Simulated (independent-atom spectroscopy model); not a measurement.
# X-ray reflectivity of AlAs / SiC

Simulated: specular X-ray reflectivity by Parratt recursion with Névot-Croce roughness and Henke factors; no beam divergence or background; θ is the grazing angle of incidence, not 2θ. Photon energy 6930.3 eV; layers from the top.

```
layer  density (g/cm³)  thickness (nm)  roughness of its top (nm)
 AlAs             3.49            2.85                       0.77
  SiC             3.21       substrate                       0.38
```

```
θ (°)  log₁₀ R
  0.1    -0.01
 0.15    -0.02
  0.2    -0.02
 0.25    -0.04
  0.3    -0.12
 0.35    -1.00
  0.4    -1.42
 0.45    -1.74
  0.5    -2.01
 0.55    -2.24
  0.6    -2.45
 0.65    -2.64
  0.7    -2.82
 0.75    -2.98
  0.8    -3.14
 0.85    -3.28
  0.9    -3.42
 0.95    -3.56
    1    -3.69
 1.05    -3.81
  1.1    -3.93
 1.15    -4.04
  1.2    -4.15
 1.25    -4.26
  1.3    -4.37
 1.35    -4.48
  1.4    -4.58
 1.45    -4.69
  1.5    -4.79
 1.55    -4.90
  1.6    -5.00
 1.65    -5.11
  1.7    -5.22
 1.75    -5.33
  1.8    -5.45
 1.85    -5.57
  1.9    -5.69
 1.95    -5.82
    2    -5.95
 2.05    -6.08
```

The reflectivity stays below one half from 0.35° on. Away from its ends the grid shows no minima deeper than 0.02 in log₁₀ R, and log₁₀ R is -6.1 at 2.05°.
